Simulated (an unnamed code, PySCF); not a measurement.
### Question
A design asks for orbital gap 8.4 to 13 eV (HF/def2-TZVPD, PySCF); atomisation energy De 180 to 250 kcal/mol (CCSD(T)/CBS(def2-TZVPPD,def2-QZVPPD), the unnamed code); highest occupied level -5.7 to -4.2 eV (PBE/def2-TZVPD, PySCF). Which of the computed substances qualify?

### Answer
One answer among several that fit: 

```json
[
 {"substance": "HLiO (SMILES [Li][OH])", "orbital gap": "10.38 eV", "atomisation energy De": "211.6 kcal/mol", "highest occupied level": "-4.79 eV", "conditions": "gas phase, geometry B3LYP-D3(BJ)/def2-TZVPD; geometry B3LYP-D3(BJ)/def2-TZVP (unnamed code). Frozen core, no spin-orbit coupling"}
]
```

Stability and synthesis are not judged here.
